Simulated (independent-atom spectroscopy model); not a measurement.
# RbTbSe₂: photoelectron survey

Material: RbTbSe₂, density 5.5 g/cm³ (from a cell in the Crystallography Open Database). Simulated survey. Each area is atoms × Dirac-Hartree-Slater cross section × dipole angular factor (unpolarised light) × TPP-2M mean free path, with flat transmission and tabulated elemental binding energies, so there are no chemical shifts. The TPP-2M gap parameter is set to 0, which shortens the paths if the solid is an insulator. At this photon energy non-dipole terms are ignored and TPP-2M is extrapolated. Listed are full shells bound by more than 14 eV, with kinetic energy above 150 eV and area above 1 % of the strongest (a doublet is listed only if both partners pass the cuts on binding and kinetic energy, and then whole if its stronger partner passes 1 %); Auger lines and the 2s levels of N, O and F are left out, and shallow levels are bands in real solids.

Input settings:

```yaml
task: "xps"
elements: ["Rb", "Tb", "Se"]
counts: [1, 1, 2]
density: 5.5   # g/cm^3
photon_energy: 5414.7   # eV
source_analyser_angle: 60   # deg
valence_electrons: 22
tpp_gap_parameter: 0.0   # eV
```

Conditions: photon energy 5414.7 eV, 60° between source and analyser.

| binding energy (eV) | assignment | relative intensity |
| --- | --- | --- |
| 15.3 | Rb 4p3/2 | 1.3 |
| 16.3 | Rb 4p1/2 | 0.72 |
| 22.6 | Tb 5p3/2 | 3.4 |
| 28.7 | Tb 5p1/2 | 2.0 |
| 30.5 | Rb 4s | 1.6 |
| 45.6 | Tb 5s | 2.3 |
| 54.6 | Se 3d5/2 | 1.8 |
| 55.5 | Se 3d3/2 | 1.3 |
| 112.0 | Rb 3d5/2 | 1.9 |
| 113.0 | Rb 3d3/2 | 1.3 |
| 150.5 | Tb 4d | 27.5 |
| 160.7 | Se 3p3/2 | 16.3 |
| 166.5 | Se 3p1/2 | 8.8 |
| 229.6 | Se 3s | 18.0 |
| 239.1 | Rb 3p3/2 | 12.3 |
| 248.7 | Rb 3p1/2 | 6.7 |
| 284.1 | Tb 4p3/2 | 25.0 |
| 322.4 | Tb 4p1/2 | 13.8 |
| 326.7 | Rb 3s | 11.6 |
| 396.0 | Tb 4s | 12.9 |
| 1241.1 | Tb 3d5/2 | 74.1 |
| 1276.9 | Tb 3d3/2 | 54.0 |
| 1433.9 | Se 2p3/2 | 100.0 |
| 1474.3 | Se 2p1/2 | 53.9 |
| 1611.0 | Tb 3p3/2 | 91.2 |
| 1652.0 | Se 2s | 86.3 |
| 1768.0 | Tb 3p1/2 | 47.8 |
| 1804.0 | Rb 2p3/2 | 68.2 |
| 1864.0 | Rb 2p1/2 | 36.8 |
| 1968.0 | Tb 3s | 37.2 |
| 2065.0 | Rb 2s | 48.2 |

Task: How do the shares of the listed intensity compare with the atomic fractions?

Result: Tb: 45.1 % of the intensity, 25.0 % of the atoms; Se: 33.0 % of the intensity, 50.0 % of the atoms; Rb: 22.0 % of the intensity, 25.0 % of the atoms. Subshell cross sections and mean free paths differ from peak to peak.
